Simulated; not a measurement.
MgSe:
```
MgSe
1.0
    4.22035     0.00000     0.00000
   -2.11017     3.65493     0.00000
    0.00000     0.00000     6.78263
Mg Se
2 2
Direct
  0.66667   0.33333   0.49758
  0.33333   0.66667   0.99758
  0.66667   0.33333   0.87742
  0.33333   0.66667   0.37742
```

Relaxed with PBEsol. Special points in fractions of this cell's reciprocal vectors: Γ (0.000, 0.000, 0.000); M (0.500, 0.000, 0.000); K (0.333, 0.333, 0.000); A (0.000, 0.000, 0.500); L (0.500, 0.000, 0.500); H (0.333, 0.333, 0.500).

### Question
List the band energies nearest the valence-band maximum at these points for PBEsol with spin–orbit coupling in a plane-wave PAW code.

### Answer
In eV from the valence-band maximum; about four levels below and three above (degenerate sets whole), none deeper than 8.9 eV; points with the same levels are listed once.

```csv
k,below,above
Γ,-0.07 -0.07 0.00 0.00,2.42 2.42 3.70 3.70
M,-1.11 -1.11 -0.54 -0.54,3.93 3.93 4.45 4.45
K,-1.55 -1.47 -1.41 -1.41,4.13 4.13 6.55 6.55
A,-0.31 -0.31 -0.31 -0.31,3.96 3.96 3.96 3.96
L,-0.88 -0.88 -0.88 -0.88,3.83 3.83 3.83 3.83
H,-0.70 -0.70 -0.63 -0.63,4.83 4.83 4.84 4.84
```

Space group P6_3mc (wurtzite). The workflow started from a Materials Project entry (that database holds measured and hypothetical structures alike); the Crystallography Open Database copy checked does not list it. COD files the formula under space group No. 225, so this cell is another polymorph or a model. Whether it is the stable phase at ambient conditions was not checked. The cell was relaxed with PBEsol under the symmetry of its start; whether a distortion lowers the energy is not shown.

Potentials: the later of the program's two PAW sets.
